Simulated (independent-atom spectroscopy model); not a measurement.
## X-ray reflectivity of GaAs / PbS / VO₂ / CuO / Si

Simulated: specular X-ray reflectivity by Parratt recursion with Névot-Croce roughness and Henke factors; no beam divergence or background; θ is the grazing angle of incidence, not 2θ. Photon energy 8047.8 eV; layers from the top.

```csv
layer,density (g/cm³),thickness (nm),roughness of its top (nm)
GaAs,5.18,4.31,0.14
PbS,7.24,19.8,0.43
VO₂,4.38,2.7,0.87
CuO,6.28,16.6,0.58
Si,2.33,substrate,0.18
```

(θ (°), log₁₀ R): (0.070, -0.01), (0.090, -0.01), (0.110, -0.01), (0.130, -0.02), (0.150, -0.02), (0.170, -0.02), (0.190, -0.03), (0.210, -0.03), (0.230, -0.04), (0.250, -0.05), (0.270, -0.06), (0.290, -0.08), (0.310, -0.12), (0.330, -0.20), (0.350, -0.42), (0.370, -0.49), (0.390, -1.07), (0.410, -1.44), (0.430, -1.18), (0.450, -1.54), (0.470, -1.66), (0.490, -1.54), (0.510, -1.91), (0.530, -3.88), (0.550, -2.04), (0.570, -1.78), (0.590, -1.99), (0.610, -2.73), (0.630, -3.11), (0.650, -2.68), (0.670, -3.08), (0.690, -3.54), (0.710, -2.47), (0.730, -2.19), (0.750, -2.27), (0.770, -2.78), (0.790, -6.02), (0.810, -2.91), (0.830, -2.62), (0.850, -2.76)

The reflectivity stays below one half from 0.35° on. Away from its ends the grid shows 6 minima deeper than 0.02 in log₁₀ R, and log₁₀ R is -2.8 at 0.85°.
